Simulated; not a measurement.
MoSi2-type LuSi₂

Level of theory: DFT, PBE, scalar-relativistic, no spin polarisation; plane waves to 420 eV with PAW datasets, 14×14×14 k-mesh, Gaussian smearing of 0.05 eV. The datasets are the program's generated set soft_2.

Space group I4/mmm (No. 139). a = 3.360 Å, b = 3.360 Å, c = 9.660 Å, α = 90.00°, β = 90.00°, γ = 90.00°
```
atom  site  symmetry       x       y       z
  Lu    2a     4/mmm  0.0000  0.0000  0.0000
  Si    4e       4mm  0.0000  0.0000  0.2998
```

The start was a prototype's sites filled with these elements. The Crystallography Open Database lists the compound in space group P6/mmm, so this is a trial structure.

The cell above was scaled in volume, and shape and atoms were relaxed at each volume within its symmetry. Energies are counted from the cell above.

Cell and atoms are those of this level's equilibrium.

| V (Å³/atom) | ΔE (meV/atom) | P (GPa) |
| --- | --- | --- |
| 17.17 | 16.7 | 5.5 |
| 17.45 | 8.6 | 3.9 |
| 17.81 | 2.1 | 1.9 |
| 18.17 | 0.0 | 0.0 |
| 18.54 | 1.9 | -1.7 |
| 18.90 | 7.5 | -3.2 |
| 19.44 | ? | ? |
| 19.99 | 42.2 | -6.9 |

Fill in the withheld row.

ΔE (meV/atom): 21.7, P (GPa): -5.2.

What do the points give for the equilibrium volume, the bulk modulus and its pressure derivative (third-order Birch–Murnaghan)?

V0 = 18.17 Å³/atom, B0 = 88 GPa, B0′ = 4.3.

B0·V0 = 88.0 GPa × 18.17 Å³ = 9.99 eV/atom sets the scale: near the minimum ΔE ≈ ½ B0 V0 x², with x = V/V0 − 1, and a pressure of 0.9 GPa squeezes the volume by about 1 %. At the ends of the curve: x = −5.5 % predicts 15.1 meV/atom and the run gives 16.7; x = +10.0 % predicts 49.9 meV/atom and the run gives 42.2. The lopsidedness is anharmonic: atoms resist being pushed together more than being pulled apart.

Spin–orbit coupling, which matters for such heavy elements, is left out. The cell is a metal with an odd number of electrons, and spin polarisation wasn't tried.

Wall times with 3 atoms in the input, where recorded: PBE fixed-volume relaxation (7 runs), 31 to 48 s each; PBE single point, 59 s. They ran on 2 threads of Arm Neoverse V1. Launch command: `dft run input.yaml --threads 2 --pin off --max-ram 2662MiB --backend cpu --events-out ev --progress --plain --runs-dir out`. The times give a sense of scale, and aren't a controlled comparison. The hosts were shared, and the program was a development build.
